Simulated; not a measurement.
## Is this MgZn2O3 stable against decomposition?

Method: DFT PBE, scalar-relativistic, plane waves, PAW. Settings: cutoff 420 eV, Γ-centred meshes spaced at most about 0.3 Å⁻¹, and about 0.25 Å⁻¹ or finer for metals (2π included), Gaussian smearing. Spin is collinear in cells that carry moments; the others ran without spin or lost their moments.

The zero of energy is the elements' standard structures at the same level (O₂ as a molecule); no fitted shifts are applied.

These are static total energies at zero pressure. No dispersion correction is applied, so the spacing and binding between layers, chains or molecules are poorly described (MgZn2O3 P6/mmm). The magnetic state reached may not be the lowest.

The competitors are the elements and 18 reference phases of this chemical system (from databases or known types, among them Mg15Zn, Mg2Zn, Mg2Zn11, Mg2ZnO3, Mg3Zn, Mg3ZnO4, Mg5Zn, MgO), relaxed at the same level; some compounds that the Crystallography Open Database lists (Mg21Zn25, Mg4Zn7) aren't among them, so the margin is a lower bound.

The candidate was reached from: random cell.

```cif
data_structure
_symmetry_space_group_name_H-M 'P6/mmm'
_symmetry_Int_Tables_number 191
_cell_length_a 3.8164
_cell_length_b 3.8164
_cell_length_c 8.7893
_cell_angle_alpha 90.000
_cell_angle_beta 90.000
_cell_angle_gamma 120.000
_cell_volume 110.87
loop_
_atom_site_label
_atom_site_type_symbol
_atom_site_symmetry_multiplicity
_atom_site_Wyckoff_symbol
_atom_site_fract_x
_atom_site_fract_y
_atom_site_fract_z
_atom_site_occupancy
Mg1 Mg 1 b 0.00000 0.00000 0.50000 1
Zn1 Zn 2 e 0.00000 0.00000 0.79005 1
O1 O 1 a 0.00000 0.00000 0.00000 1
O2 O 2 c 0.33333 0.66667 0.00000 1
```

Problem. Is it stable, and against what?

Solution. Not stable. Its formation energy is 0.779 eV/atom. The lowest competing mixture at this composition is this:

```tsv
phase	space group	source	share of atoms	ΔE_f (eV/atom)
MgO	Fm-3m (No. 225)	Materials Project	0.3333	-2.685
ZnO	P6_3mc (No. 186)	COD	0.6667	-1.424
```

The mixture lies at -1.844 eV/atom, and the candidate lies at least 2.62 eV/atom above it. The candidate matches no cell in the subsets of the Crystallography Open Database and the Materials Project at hand. A phase this far over the hull is unlikely to be made. It carries parallel moments up to 0.3 μB.
